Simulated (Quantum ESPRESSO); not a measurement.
ZrZnF₆ (changed cell): field gradients at the nuclei

```
CELL_PARAMETERS angstrom
      0.00000     4.06918     3.94832
      4.06918     0.00000     3.94832
      4.06918     4.06918     0.00000
ATOMIC_POSITIONS crystal
  Zr 0.00000 0.00000 0.00000
  Zn 0.50000 0.50000 0.50000
  F  0.75244 0.24756 0.24756
  F  0.24756 0.75244 0.75244
  F  0.24756 0.75244 0.24756
  F  0.75244 0.24756 0.75244
  F  0.25249 0.25249 0.74751
  F  0.74751 0.74751 0.25249
```
The cell was made here from a computed Materials Project entry: strained by -2 % along the cube axis and by +1 % across it, atoms relaxed (PBE without dispersion, pw.x of a modified build of Quantum ESPRESSO, symmetry kept). The parent is ZrZnF6 in Fm-3m; whether this form has been observed was not checked. Stability against distortions was not tested. The run has no spin polarisation.

Convention: |Vzz| is the largest principal value, η_Q = (Vxx − Vyy)/Vzz, |C_Q| = |eQVzz/h|. Cores are frozen. Against all-electron runs on small test molecules, this scheme's |Vzz| missed by +4 % on Zn, −6 to +4 % (−29 % in KF) on F. Zr had no test against all-electron runs.

Quadrupole moments taken as inputs (sizes, barn, from the tables of PySCF and pymatgen): ⁹¹Zr 0.176, ⁶⁷Zn 0.15.

What do the calculations give at each independent site (field gradients by a PBE PAW density (pw.x of Quantum ESPRESSO, JTH datasets) with the all-electron reconstruction of Petrilli and co-workers, 22.5 Ha, k-mesh 5×5×5 through Γ)?


```json
[
 {"site": "Zr (atom 1)", "site symmetry": "4/mmm", "Vzz (a.u.)": "-0.114", "η_Q": "0.00", "∣C_Q∣ (MHz)": "4.72 (⁹¹Zr)"},
 {"site": "Zn (atom 2)", "site symmetry": "4/mmm", "Vzz (a.u.)": "-0.313", "η_Q": "0.00", "∣C_Q∣ (MHz)": "11.0 (⁶⁷Zn)"},
 {"site": "F1 (atoms 3, 4, 5, 6)", "site symmetry": "m2m", "Vzz (a.u.)": "0.800", "η_Q": "0.00", "∣C_Q∣ (MHz)": "–"},
 {"site": "F2 (atoms 7, 8)", "site symmetry": "4mm", "Vzz (a.u.)": "0.849", "η_Q": "0.00", "∣C_Q∣ (MHz)": "–"}
]
```
